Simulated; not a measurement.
How far is this La₄HfO from the hull?

These are results of DFT PBE, scalar-relativistic, plane waves, PAW, not measurements. Settings: cutoff 420 eV, Γ-centred meshes spaced at most about 0.3 Å⁻¹, and about 0.25 Å⁻¹ or finer for metals (2π included), Gaussian smearing. No spin polarisation.

The zero of energy is the elements' standard structures at the same level (O₂ as a molecule); no fitted shifts are applied.

Temperature and zero-point effects are left out. These runs have no spin–orbit coupling, which can matter for Hf.

The competitors are the elements and 5 reference phases of this chemical system (from databases or known types: HfO2, La2Hf2O7, La2O3, LaO, LaO2), relaxed at the same level; other known phases may be missing.

The candidate was reached from: TbCeO4 type (P4/mmm).

```
La Hf O
1.0
     4.93391    0.00000    0.00000
     0.00000    4.93391    0.00000
     0.00000    0.00000    7.05830
La Hf O
4 1 1
Cartesian
  2.4670 0.0000 5.0980
  0.0000 2.4670 1.9603
  2.4670 0.0000 1.9603
  0.0000 2.4670 5.0980
  0.0000 0.0000 0.0000
  2.4670 2.4670 3.5291
```

Question: Where does it stand against these competitors?

Answer: Not stable. Its formation energy is -0.137 eV/atom. The lowest competing mixture at this composition is this:

| phase | space group | source | share of atoms | ΔE_f (eV/atom) |
| --- | --- | --- | --- | --- |
| La | - | element | 0.5556 | 0.000 |
| Hf | - | element | 0.1667 | -0.0012 |
| La2O3 | Ia-3 (No. 206) | COD | 0.2778 | -3.419 |

The lowest database cell of Hf (-0.0012) lies slightly below the reference, hence the non-zero entry.

The mixture lies at -0.950 eV/atom, and the candidate lies 0.81 eV/atom above it. The candidate matches no cell in the subsets of the Crystallography Open Database and the Materials Project at hand. The margin is far too high for a likely synthesis.
